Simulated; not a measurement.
**Settings compared: ZrBeAs**

Run with:

```bash
dft run input.yaml --threads 1 --pin off --max-ram 2560MiB --backend cpu --events-out ev --progress --plain --runs-dir out
```

input.yaml:

```yaml
crystal:
  lattice:
    - [3.8819914, -0.01168293, -0.01682266]
    - [-0.01168293, 3.89466032, -0.02469576]
    - [-0.02790623, -0.04096578, 6.4769218]
  atoms:
    - { symbol: As, position: [0.995453, 0.499056, 0.775372] }
    - { symbol: As, position: [0.480981, 0.002754, 0.213106] }
    - { symbol: Zr, position: [0.978506, 0.506581, 0.358102] }
    - { symbol: Zr, position: [0.50024, 0.002872, 0.64061] }
    - { symbol: Be, position: [0.996956, 0.994474, 0.008525] }
    - { symbol: Be, position: [0.491262, 0.495433, 0.00281] }
kpoints:
  mp_grid: { grid: [5, 5, 3], shift: [0.0, 0.0, 0.0] }
magnetization:
  spin_polarized: false
scf:
  occupations: { method: gaussian, width: 0.0529 }
hamiltonian:
  pseudopotentials: { kind: paw }
  xc: pbe
basis:
  ecutwfc: 420
output:
  forces: true
  stress: true
  eigenvalues: true
```

Origin of the cell: a known structure type with other elements, at an estimated volume, so it need not be a known compound.

Output of this run (shortened):

```
SCF iter   1: F=—  HF=-18267.612912 eV  Δρ=4.94e-3  dr2=4.96e-2
SCF iter   2: F=—  HF=-18267.603327 eV  Δρ=2.68e-3  dr2=1.06e-2  defer=12
SCF iter   3: F=—  HF=-18267.601517 eV  Δρ=7.57e-4  dr2=8.42e-4  defer=12
SCF iter   4: F=—  HF=-18267.601405 eV  Δρ=2.43e-4  dr2=9.47e-5  defer=12
SCF iter   5: F=—  HF=-18267.601380 eV  Δρ=8.42e-5  dr2=8.13e-6  defer=14
SCF iter   6: F=—  HF=-18267.601378 eV  Δρ=3.50e-5  dr2=1.05e-6  defer=14
SCF iter   7: F=-18267.601378 eV  HF=-18267.601378 eV  Δρ=6.71e-6  dr2=4.87e-8
SCF 1 converged in 7 iterations: F = -18267.601378 eV  dr2 = 4.87e-8
SCF converged after 7 iterations
Free energy (F): -18267.601378 eV
Harris-Foulkes:  -18267.601378 eV  (|F-HF|=5.89e-8)
Internal energy: -18267.596083 eV  (E = F + TS)
E sigma→0 (E₀):  -18267.598730 eV
Entropy (-TS):   -0.005295 eV (-0.883 meV/atom)
Fermi energy:    13.676031 eV
--- Per-component energies (eV) ---
  E_band       = -582.833084
  E_kinetic    = 912.021520
  E_local      = -4713.883147  (includes V_loc(G=0)·N_el)
  E_nonlocal   = -1170.670853
  E_hartree    = 2337.972134
  E_xc         = -521.311190
  E_vxc        = -582.535644  (∫ρ·V_xc dr)
  E_paw        = -9700.026806  (= ΣΔE_a)
  E_vpaw       = 296.294606  (= ΣTr[D̂ρ^β])
  E_aug_tail   = 0.000062  (compensation charges beyond the density's cutoff)
  E_ewald      = -5411.697803
  E_smearing   = -0.005295  (= −TS)
  Σ components = -18267.601378   (vs F -18267.601378, Δ=0.00e0)
--- Forces (eV/Å), atoms counted from 1 ---
  atom   1  As    -0.021572     0.080459     0.065969
  atom   2  As     0.260767    -0.023450     0.744248
  atom   3  Zr    -0.058145    -0.057878    -1.296390
  atom   4  Zr    -0.021533    -0.027726     1.155331
  atom   5  Be    -0.168156     0.001986    -0.428643
  atom   6  Be     0.008639     0.026608    -0.240410
  max |Σ_I F_I| component: 1.06e-4 eV/Å
--- Stress (GPa, compression-positive) ---
       -9.829004       0.110822       0.323448
        0.110822      -9.841314       0.388087
        0.323448       0.388087       2.662370
  P = ⅓ Tr σ = -5.6693 GPa (-56.693 kbar)
```

The same input was run again with these changes:

1. `hamiltonian.dispersion` default → d3bjatm; `scf.convergence.dr2_threshold` default → 1.0e-08
2. `basis.ecutwfc` 420 → "18.4 Ry"; `kpoints.mp_grid.grid` [5, 5, 3] → [8, 8, 4]; `scf.eigensolver.kind` default → davidson
3. `scf.occupations.method` gaussian → methfessel_paxton; `scf.occupations.width` 0.0529 → 0.01; `scf.initial_density.chi_scale` default → 0.3
4. `total_charge` default → 0.5; `scf.max_iter` default → 75

```
 run        end  SCF iterations  P (GPa)  max force component (eV/Å)  gap on mesh (eV)  moment (μB)  ΔE(σ→0) (meV/atom)
base  converged               7    -5.67                       1.296              none            –                   0
   1  converged               8    -9.64                       1.306              none            –                   –
   2  converged               7    -4.84                       1.210              none            –              307.36
   3  converged               9    -5.64                       1.300              none            –               -0.07
   4  converged               8        –                       1.182              none            –                   –
```

Energies are compared only where functional, datasets, charge and starting cell are the same.

Not properties of the system: run 2 (too coarse or loose: `basis.ecutwfc` = "18.4 Ry"), run 4 (a charge that the system can't hold).

Caveats of the base run: no moments, though an odd count or open d shells may carry them; the k mesh is coarse if the cell is a metal.

Run 2: the cutoff lies below the datasets' advice.
Run 4: charged cell with a uniform background, whose pressure depends on convention.

The base run took 8.9 s on 1 thread of Intel(R) Xeon(R) Platinum 8488C (Sapphire Rapids), with other jobs on the host, peak memory 0.45 GiB, from the program's own first density.
